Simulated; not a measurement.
CrN in space group P-6m2 (No. 187; Cr on 1f, N on 1c) under volume change, plane-wave PAW HSE06, shape and atoms relaxed at each volume.

```json
[
 {"V (Å³/atom)": "6.989", "E − E(relaxed) (meV/atom)": "95.5", "P (GPa)": "48.14"},
 {"V (Å³/atom)": "7.219", "E − E(relaxed) (meV/atom)": "40.1", "P (GPa)": "29.46"},
 {"V (Å³/atom)": "7.450", "E − E(relaxed) (meV/atom)": "9.5", "P (GPa)": "13.55"},
 {"V (Å³/atom)": "7.680", "E − E(relaxed) (meV/atom)": "0.0", "P (GPa)": "0.00"},
 {"V (Å³/atom)": "7.911", "E − E(relaxed) (meV/atom)": "[?]", "P (GPa)": "[?]"},
 {"V (Å³/atom)": "8.141", "E − E(relaxed) (meV/atom)": "32.4", "P (GPa)": "-21.38"},
 {"V (Å³/atom)": "8.371", "E − E(relaxed) (meV/atom)": "[?]", "P (GPa)": "[?]"}
]
```

Q: Complete the blanks.

A: 
- 8.371, E − E(relaxed) (meV/atom): 69.4
- 8.371, P (GPa): -29.74
- 7.911, E − E(relaxed) (meV/atom): 8.6
- 7.911, P (GPa): -11.55

Q: What does a third-order Birch–Murnaghan fit give for V₀, B₀ and B′?

A: V₀ = 7.68 Å³/atom, B₀ = 416 GPa, B′ = 4.3.

The first step of the workflow began from a Materials Project structure, measured or hypothetical; the Crystallography Open Database copy checked does not list it. COD files the formula under space group No. 225, so this cell is another polymorph or a model. Its standing as an ambient phase is unchecked. The HSE06 relaxation kept the symmetry of its start; its stability against distortions is not shown here. The workflow began spin-polarised and lost its moments; the HSE06 runs were then done without spin polarisation, so all values here are for the non-magnetic state, and a magnetic one may lie lower under HSE06. The cell computed holds one magnetic atom, so no antiferromagnetic order was within reach. The hybrid run found no gap, on a 10×10×9 k-mesh.

Potentials: the later of the program's two PAW sets.
